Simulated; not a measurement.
ThPb

Level of theory: DFT, PBEsol, scalar-relativistic, no spin polarisation; plane waves to 420 eV with PAW datasets, 10×10×10 k-mesh, Gaussian smearing of 0.05 eV. The datasets are the program's generated set soft_2.

```
CELL_PARAMETERS angstrom
-2.32673 2.32673 5.42386
2.32673 -2.32673 5.42386
2.32673 2.32673 -5.42386
ATOMIC_POSITIONS crystal
Th 0.00000 0.00000 0.00000
Th 0.75000 0.25000 0.50000
Pb 0.50000 0.50000 0.00000
Pb 0.25000 0.75000 0.50000
```

The chain of runs began from a cell as deposited in COD, expanded in volume. The relaxation kept the space group but changed the cell's proportions, one axis by 4 % at equal volume, so the results may not describe the measured structure. The database's entry of this formula in the relaxed cell's space group, I4_1/amd, has axes of 4.545 × 4.545 × 11.288 Å and 29.15 Å³/atom (1961), the relaxed one 4.653 × 4.653 × 10.848 Å and 29.36.

Problem. Which orbitals carry the states at the Fermi level, and how many states are there?

Solution. Within 0.1 eV of it: Th 6d 54 %, Th 5f 26 %, Pb 6p 14 % (shares among the projected shells; no valence p shell of Th is among them). The density of states at the Fermi level is about 3.8 states/eV per cell, averaged over 0.3 eV.

Density of states (tetrahedra, averaged over 0.3 eV; states/eV per cell of 4 atoms; energy in eV from the Fermi level; projections on Löwdin-orthogonalised atomic orbitals, summed over sites):

| E | total | Th 5f | Th 6d | Pb 6p | Pb 6s | Th 7s |
| --- | --- | --- | --- | --- | --- | --- |
| -7.60 | 1.2 | 0.0 | 0.2 | 0.0 | 0.9 | 0.0 |
| -7.30 | 0.0 | 0.0 | 0.0 | 0.0 | 0.0 | 0.0 |
| -7.00 | 0.0 | 0.0 | 0.0 | 0.0 | 0.0 | 0.0 |
| -6.70 | 0.0 | 0.0 | 0.0 | 0.0 | 0.0 | 0.0 |
| -6.40 | 0.0 | 0.0 | 0.0 | 0.0 | 0.0 | 0.0 |
| -6.10 | 0.0 | 0.0 | 0.0 | 0.0 | 0.0 | 0.0 |
| -5.80 | 0.0 | 0.0 | 0.0 | 0.0 | 0.0 | 0.0 |
| -5.50 | 0.0 | 0.0 | 0.0 | 0.0 | 0.0 | 0.0 |
| -5.20 | 0.0 | 0.0 | 0.0 | 0.0 | 0.0 | 0.0 |
| -4.90 | 0.0 | 0.0 | 0.0 | 0.0 | 0.0 | 0.0 |
| -4.60 | 0.0 | 0.0 | 0.0 | 0.0 | 0.0 | 0.0 |
| -4.30 | 0.4 | 0.0 | 0.1 | 0.2 | 0.0 | 0.1 |
| -4.00 | 0.8 | 0.0 | 0.2 | 0.4 | 0.0 | 0.2 |
| -3.70 | 1.2 | 0.0 | 0.3 | 0.6 | 0.0 | 0.2 |
| -3.40 | 2.2 | 0.0 | 0.6 | 1.0 | 0.0 | 0.3 |
| -3.10 | 3.5 | 0.1 | 1.1 | 1.6 | 0.1 | 0.4 |
| -2.80 | 2.8 | 0.1 | 0.9 | 1.4 | 0.1 | 0.2 |
| -2.50 | 2.8 | 0.1 | 1.1 | 1.3 | 0.1 | 0.1 |
| -2.20 | 2.8 | 0.1 | 1.3 | 1.1 | 0.1 | 0.1 |
| -1.90 | 4.2 | 0.2 | 2.1 | 1.5 | 0.1 | 0.1 |
| -1.60 | 4.4 | 0.3 | 2.1 | 1.6 | 0.1 | 0.2 |
| -1.30 | 3.6 | 0.3 | 1.8 | 1.2 | 0.1 | 0.1 |
| -1.00 | 2.4 | 0.2 | 1.1 | 0.8 | 0.1 | 0.1 |
| -0.70 | 3.0 | 0.4 | 1.3 | 0.9 | 0.1 | 0.1 |
| -0.40 | 3.2 | 0.6 | 1.6 | 0.8 | 0.1 | 0.1 |
| -0.10 | 3.6 | 0.8 | 2.0 | 0.6 | 0.1 | 0.1 |
| 0.20 | 4.7 | 1.5 | 2.3 | 0.5 | 0.1 | 0.2 |
| 0.50 | 6.3 | 2.6 | 2.6 | 0.7 | 0.1 | 0.2 |
| 0.80 | 7.5 | 4.4 | 1.9 | 0.8 | 0.1 | 0.1 |
| 1.10 | 9.0 | 6.4 | 1.8 | 0.5 | 0.1 | 0.1 |
| 1.40 | 11.4 | 8.9 | 1.7 | 0.3 | 0.1 | 0.1 |
| 1.70 | 14.2 | 12.1 | 1.4 | 0.3 | 0.1 | 0.1 |
| 2.00 | 15.9 | 14.6 | 0.7 | 0.2 | 0.1 | 0.1 |
| 2.30 | 19.7 | 17.6 | 1.2 | 0.4 | 0.2 | 0.1 |
| 2.60 | 15.5 | 11.2 | 3.1 | 0.6 | 0.4 | 0.1 |
| 2.90 | 7.2 | 3.6 | 2.5 | 0.6 | 0.3 | 0.2 |
| 3.20 | 6.4 | 2.1 | 2.9 | 0.7 | 0.2 | 0.3 |
| 3.50 | 3.3 | 0.8 | 1.9 | 0.4 | 0.1 | 0.1 |
| 3.80 | 3.8 | 0.7 | 2.2 | 0.6 | 0.1 | 0.1 |
| 4.10 | 4.4 | 0.5 | 2.7 | 0.7 | 0.2 | 0.1 |
| 4.40 | 4.6 | 0.4 | 2.6 | 0.9 | 0.3 | 0.1 |
| 4.70 | 4.1 | 0.4 | 2.1 | 0.9 | 0.2 | 0.2 |
| 5.00 | 2.5 | 0.2 | 1.2 | 0.7 | 0.1 | 0.1 |
| 5.30 | 1.8 | 0.1 | 0.8 | 0.5 | 0.1 | 0.1 |

For elements this heavy, spin–orbit coupling would shift levels and gaps; it isn't included here.

Timing: the PBEsol single point behind this (4 atoms in its input) needed 39 s of wall time on 4 threads (processor not recorded). Command: `dft run input.yaml --threads 4 --pin off --max-ram 4096MiB --backend cpu --events-out ev --progress --plain --runs-dir out`. The program was a development build.
